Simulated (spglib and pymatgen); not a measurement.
**InHO2: a form to analyse**

```yaml
crystal:
  lattice:
    - [3.29850, 0.00000, 0.00000]
    - [0.00000, 4.59052, 0.00000]
    - [0.00000, 0.00000, 5.30213]
  atoms:
    - { symbol: In, position: [0.00000, 0.72794, 0.00035] }
    - { symbol: In, position: [0.50000, 0.27206, 0.50035] }
    - { symbol: H, position: [0.00000, 0.80110, 0.47911] }
    - { symbol: H, position: [0.50000, 0.19890, 0.97911] }
    - { symbol: O, position: [0.00000, 0.52282, 0.63851] }
    - { symbol: O, position: [0.50000, 0.47718, 0.13851] }
    - { symbol: O, position: [0.00000, 0.98158, 0.36403] }
    - { symbol: O, position: [0.50000, 0.01842, 0.86403] }
```

**Question.** Give the reciprocal lattice vectors (with 2π) and the volume of the Brillouin zone.

**Answer.** rows in 1/Å:
```
1.9049  0.0000  0.0000
0.0000  1.3687  0.0000
0.0000  0.0000  1.1850
```

Zone volume 3.090 Å⁻³.

**Question.** How many irreducible k-points remain of a Γ-centred 10×7×6 mesh, with time reversal?

**Answer.** 96 of 420.

Coordinates from mp-504535 of the Materials Project (computed, not measured). Worked out with spglib and pymatgen to 0.01 Å.
